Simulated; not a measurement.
BaTiO3 (cubic perovskite, Pm-3m) at seven volumes, the unnamed program at the HSE06 level (PAW), scaled uniformly. One row is withheld.

```
V (Å³/atom)  P (GPa)
-----------  -------
11.446         21.62
11.823         13.21
12.201             ?
12.578          0.03
12.955         -5.12
13.333         -9.49
13.710        -13.20
```

Problem. Fit the shown pressures and predict the withheld one.

Solution. P = (3/2)B₀(x^(7/2) − x^(5/2))[1 + (3/4)(B′ − 4)(x − 1)] with x = (V₀/V)^(2/3). Least squares on the six rows gives V₀ = 12.580 Å³/atom, B₀ = 186 GPa, B′ = 4.43. At V = 12.201, x = 1.0206 and P = 6.09 GPa. The run itself gave 6.08 GPa.

This is a known high-temperature phase of the composition, computed here with a static lattice (no thermal motion) at each volume. The HSE06 relaxation kept the symmetry of its start; whether a distortion lowers the energy is not shown. The run is not spin-polarised. Scalar-relativistic: spin–orbit coupling is off unless named, which matters more the heavier the elements.

Potentials: the later of the program's two PAW sets.
